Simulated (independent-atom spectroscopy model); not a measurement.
## Photoelectron survey of LiF

Material: LiF, density 2.64 g/cm³ (nominal value). Simulated without chemical shifts from Dirac-Slater cross sections, dipole angular factors and TPP-2M paths; analyser transmission is flat. The TPP-2M gap parameter is 14.2 eV. Listed are full shells bound by more than 14 eV, with kinetic energy above 150 eV and area above 1 % of the strongest (a doublet is listed only if both partners pass the cuts on binding and kinetic energy, and then whole if its stronger partner passes 1 %); Auger lines and the 2s levels of N, O and F are left out, and shallow levels are bands in real solids.

Conditions: photon energy 1486.7 eV, 45° between source and analyser.

Peaks as binding energy (eV) (assignment, relative intensity): 54.7 (Li 1s, 2.0), 685.4 (F 1s, 100.0).

**Question.** How do the shares of the listed intensity compare with the atomic fractions?

**Answer.** F: 98.1 % of the intensity, 50.0 % of the atoms; Li: 1.9 % of the intensity, 50.0 % of the atoms. Subshell cross sections and mean free paths differ from peak to peak.
